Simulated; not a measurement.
Unnamed-code input:

Unnamed-code input:
```yaml
crystal:
  lattice:
    - [6.1235, 1.522, 0.0]
    - [-6.1235, 1.522, 0.0]
    - [-1.393241, 0.0, 5.644185]
  atoms:
    - { symbol: Ga, position: [0.90951, 0.09049, 0.70552] }
    - { symbol: Ga, position: [0.09049, 0.90951, 0.29448] }
    - { symbol: Ga, position: [0.65866, 0.34134, 0.81391] }
    - { symbol: Ga, position: [0.34134, 0.65866, 0.18609] }
    - { symbol: O, position: [0.8264, 0.1736, 0.9365] }
    - { symbol: O, position: [0.1736, 0.8264, 0.0635] }
    - { symbol: O, position: [0.8354, 0.1646, 0.391] }
    - { symbol: O, position: [0.1646, 0.8354, 0.609] }
    - { symbol: O, position: [0.4963, 0.5037, 0.7566] }
    - { symbol: O, position: [0.5037, 0.4963, 0.2434] }
kpoints:
  mp_grid: { grid: [8, 8, 4] }
basis: { xc_grid: 2 }
hamiltonian:
  xc: pbesol
  pseudopotentials: { kind: paw }
scf:
  occupations: { method: gaussian, width: 0.05 }
relax:
  f_tol: 0.02
  max_steps: 150
  cell: {}
output: { eigenvalues: true }
```

Output (shortened):

```
Relaxation: its limit of steps is 150 (relax.max_steps)
basis.fft_grid_basis auto: the FFT boxes are laid along the combinations [[1, 1, 0], [0, 1, 0], [0, 0, 1]] of the cell's own vectors, 3.044, 6.310 and 5.814 Å …
Pseudopotentials: kind: paw
Pseudopotential: Ga, paw, valence charge 13
Pseudopotential: O, paw, valence charge 6
Functional definition: PBEsol
Crystal: 10 atoms, lattice volume = 105.207 Å³
Basis set: ecut = 420 eV, 2043 PW (Γ), FFT grids on a1+a2, a2, a3, exchange–correlation on 48×90×80 points (8 copies of the dense FFT grid, shifted against one another)
Bands: 54, of which v1, the nominal top of the filled ones, is band 44 counted from 1 (43 counted from 0)
Symmetry: 4 space group operations
Space group: C2/m (ITA 12), of the structure as read, at distance tolerance 4.7e-5 Å
k-points: 78 of 256
PAW frozen core: Ga, regenerated for the run's functional, and the local potential with it
PAW frozen core: O, regenerated for the run's functional, and the local potential with it
Initial wavefunctions: pseudopotential atomic-orbital guess
Eigensolver: davidson
Functional: x = pbesol(κ = 0.804, μ = 0.12345679012345678), c = pbesol(β = 0.046)
all-band conjugate gradients solve this SCF's bands
SCF 1 converged in 7 iterations: F = -18341.824924 eV  dr2 = 3.97e-8
relax step   1: F+E_penalty+E_count = -18341.82492419 eV  Δ(F+E_penalty+E_count) = +0.000e0 eV  max|allowed force component| = 5.580e-2 eV/Å  Δτ_max = 0.0000 Å  P = +0.871 GPa  Ω = 105.207 Å³  (7 SCF iters, dr2 threshold 1.00e-7 eV, accepted)
density extrapolation: transplant  |δρ|_rms = 8.197e-2 e/Å³  SAD shift = 1.859e-2 e/Å³
Crystal: 10 atoms, lattice volume = 105.414 Å³
Basis set: ecut = 420 eV, 2045 PW (Γ), FFT grids on a1+a2, a2, a3, exchange–correlation on 48×90×80 points (8 copies of the dense FFT grid, shifted against one another)
Initial density: handed on by an earlier stage of this run
Initial wavefunctions: those handed on with the density
SCF 2 converged in 5 iterations: F = -18341.825468 eV  dr2 = 5.27e-7
relax step   2: F+E_penalty+E_count = -18341.82546800 eV  Δ(F+E_penalty+E_count) = -5.438e-4 eV  max|allowed force component| = 3.456e-2 eV/Å  Δτ_max = 0.0032 Å  P = +0.391 GPa  Ω = 105.414 Å³  energy of the carried Pulay correction = -1.047e-3 eV  (5 SCF …
density extrapolation: transplant  |δρ|_rms = 8.190e-2 e/Å³  SAD shift = 1.042e-2 e/Å³
Crystal: 10 atoms, lattice volume = 105.610 Å³
SCF 3 converged in 4 iterations: F = -18341.825008 eV  dr2 = 6.34e-7
relax step   3: F+E_penalty+E_count = -18341.82500769 eV  Δ(F+E_penalty+E_count) = +4.603e-4 eV  max|allowed force component| = 1.721e-2 eV/Å  Δτ_max = 0.0034 Å  P = -0.049 GPa  Ω = 105.610 Å³  energy of the carried Pulay correction = -2.038e-3 eV  (4 SCF …
density extrapolation: transplant  |δρ|_rms = 8.184e-2 e/Å³  SAD shift = 2.831e-2 e/Å³
Crystal: 10 atoms, lattice volume = 105.572 Å³
SCF 4 converged in 6 iterations: F = -18341.825275 eV  dr2 = 2.47e-8
relax step   4: F+E_penalty+E_count = -18341.82527495 eV  Δ(F+E_penalty+E_count) = -2.673e-4 eV  max|allowed force component| = 2.321e-2 eV/Å  Δτ_max = 0.0048 Å  P = +0.002 GPa  Ω = 105.572 Å³  energy of the carried Pulay correction = -1.848e-3 eV  (6 SCF …
density extrapolation: transplant  |δρ|_rms = 8.186e-2 e/Å³  SAD shift = 1.019e-2 e/Å³
Crystal: 10 atoms, lattice volume = 105.572 Å³
SCF 5 converged in 5 iterations: F = -18341.825318 eV  dr2 = 1.18e-8
relax step   5: F+E_penalty+E_count = -18341.82531841 eV  Δ(F+E_penalty+E_count) = -4.346e-5 eV  max|allowed force component| = 4.894e-3 eV/Å  Δτ_max = 0.0019 Å  P = +0.008 GPa  Ω = 105.572 Å³  energy of the carried Pulay correction = -1.848e-3 eV  (5 SCF …
Crystal: 10 atoms, lattice volume = 105.572 Å³
Initial wavefunctions: pseudopotential atomic-orbital guess (no wavefunctions were taken with the density)
SCF 6 converged in 6 iterations: F = -18341.827221 eV  dr2 = 2.53e-11
relax step   6: F+E_penalty+E_count = -18341.82722108 eV  Δ(F+E_penalty+E_count) = -1.903e-3 eV  max|allowed force component| = 4.934e-3 eV/Å  Δτ_max = 0.0000 Å  P = +0.038 GPa  Ω = 105.572 Å³  stress off target by 4.94e-2 GPa  SCF on the basis re-selected at …
SCF converged after 6 iterations
Free energy (F): -18341.827221 eV
Harris-Foulkes:  -18341.827221 eV  (|F-HF|=1.82e-11)
Internal energy: -18341.827221 eV  (E = F + TS)
E sigma→0 (E₀):  -18341.827221 eV
Fermi energy:    9.052185 eV
--- Per-component energies (eV) ---
  E_band       = -114.327316
  E_kinetic    = 1515.458213
  E_local      = -9118.247357  (includes V_loc(G=0)·N_el)
  E_nonlocal   = 2026.556887
  E_hartree    = 4084.636469
  E_xc         = -704.545454
  E_vxc        = -786.385464  (∫ρ·V_xc dr)
  E_paw        = -8749.007531  (= ΣΔE_a)
  E_vpaw       = -1920.996737  (= ΣTr[D̂ρ^β])
  E_aug_tail   = 0.014232  (compensation charges beyond the density's cutoff)
  E_ewald      = -7400.356319
  E_core_change = 3.663639  (= ΣΔE_core)
  E_smearing   =  0.000000  (= −TS)
  E_closure    = 0.000000  (closes the sum)
  Σ components = -18341.827221   (vs F -18341.827221, Δ=0.00e0)
--- Forces (eV/Å), atoms counted from 1 ---
  atom   1  Ga     0.00255545     0.00000000     0.00493404
  atom   2  Ga    -0.00255545     0.00000000    -0.00493404
  atom   3  Ga    -0.00117364     0.00000000     0.00375578
  atom   4  Ga     0.00117364     0.00000000    -0.00375578
  atom   5  O     -0.00015433     0.00000000    -0.00290829
  atom   6  O      0.00015433     0.00000000     0.00290829
  atom   7  O     -0.00238511     0.00000000     0.00133973
  atom   8  O      0.00238511     0.00000000    -0.00133973
  atom   9  O      0.00007927     0.00000000    -0.00160662
  atom  10  O     -0.00007927     0.00000000     0.00160662
  max |Σ_I F_I| component: 0.00e0 eV/Å
--- Stress (GPa, compression-positive) ---
        0.038230       0.000000       0.000285
        0.000000       0.027145       0.000000
        0.000285       0.000000       0.049359
  P = ⅓ Tr σ = 0.0382 GPa (0.382 kbar)
  The stress holds the Pulay correction. Without it, at fixed plane waves, as pw.x and ABINIT print it: P = -0.7728 GPa
  The stress includes an estimate of the error left by incomplete SCF convergence (largest component  0.0000 GPa; it does not cover the PAW one-centre terms).
--- Band table (eV; the first three rows and the last of 78) ---
  k-point 0: bands = ["-10.8942", "-9.7141", "-9.6973", "-9.5918", "-9.1095", "-9.1036", "-5.0059", "-4.9733", "-4.9679", "-4.9181", "-4.7927", "-4.7835", "-4.7788", "-4.7679", "-4.7142", "-4.5875", "-4.5842", "-4.5793", "-4.5411", "-4.5287", "-4.5082", …
  k-point 1: bands = ["-10.7857", "-9.9181", "-9.7055", "-9.5033", "-9.1814", "-9.0548", "-4.9891", "-4.9751", "-4.9695", "-4.9147", "-4.8817", "-4.8137", "-4.7661", "-4.7443", "-4.7036", "-4.6096", "-4.6014", "-4.5804", "-4.5772", "-4.5213", "-4.5061", …
  k-point 2: bands = ["-10.6154", "-10.1508", "-9.7140", "-9.4371", "-9.2105", "-9.0591", "-4.9762", "-4.9716", "-4.9590", "-4.9455", "-4.8913", "-4.8819", "-4.7430", "-4.7091", "-4.7075", "-4.6368", "-4.6351", "-4.5909", "-4.5530", "-4.5508", "-4.5044", …
  k-point 77: bands = ["-10.4860", "-10.0570", "-9.8842", "-9.5638", "-9.2526", "-8.9941", "-4.9850", "-4.9810", "-4.9792", "-4.9577", "-4.9101", "-4.9088", "-4.7791", "-4.7355", "-4.7215", "-4.7075", "-4.6371", "-4.6329", "-4.5709", "-4.5676", "-4.5025", …
  band table: 54 of 54 bands, residual norms ≤ 1.0e-3 eV
--- Relaxed structure (5 steps of the walk, 5 accepted, 1 SCFs on fresh bases) ---
  F+E_penalty+E_count = -18341.82722108 eV   max|allowed force component| = 4.934e-3 eV/Å   (the final SCF, on the basis selected at the relaxed cell)
to start a new deck from the relaxed geometry:
  cell:  # Å, volume = 105.5722 Å³
    - [6.1374417734734585, 1.5236836593046317, 0.009644109079518548]
    - [-6.1374417734734585, 1.5236836593046317, -0.009644109079518548]
    - [-1.3875238634948888, 0.0, 5.642472038201366]
  atoms:
    - { symbol: Ga, position: [0.9094774567047961, 0.09052254329520423, 0.7046742741677013] }
    - { symbol: Ga, position: [0.09052254329520411, 0.9094774567047961, 0.2953257258322988] }
    - { symbol: Ga, position: [0.6587573887944265, 0.34124261120557353, 0.8144434948244764] }
    - { symbol: Ga, position: [0.3412426112055736, 0.6587573887944265, 0.18555650517552383] }
    - { symbol: O, position: [0.8267806820750409, 0.17321931792495954, 0.9372792898831006] }
    - { symbol: O, position: [0.17321931792495962, 0.8267806820750409, 0.06272071011689939] }
    - { symbol: O, position: [0.8347275701735919, 0.16527242982640852, 0.3904279118496763] }
    - { symbol: O, position: [0.1652724298264085, 0.8347275701735919, 0.6095720881503238] }
    - { symbol: O, position: [0.49624188774478944, 0.5037581122552109, 0.7559550692081184] }
    - { symbol: O, position: [0.503758112255211, 0.49624188774478944, 0.2440449307918817] }
```

Cost: about 2.1 core-minutes (a rough figure) on shared cores.

The PBEsol relaxation kept the symmetry of its start. Scalar-relativistic: spin–orbit coupling is off unless named, which matters more the heavier the elements.

Potentials: the later of the program's two PAW sets.

The unnamed code is a plane-wave DFT program.
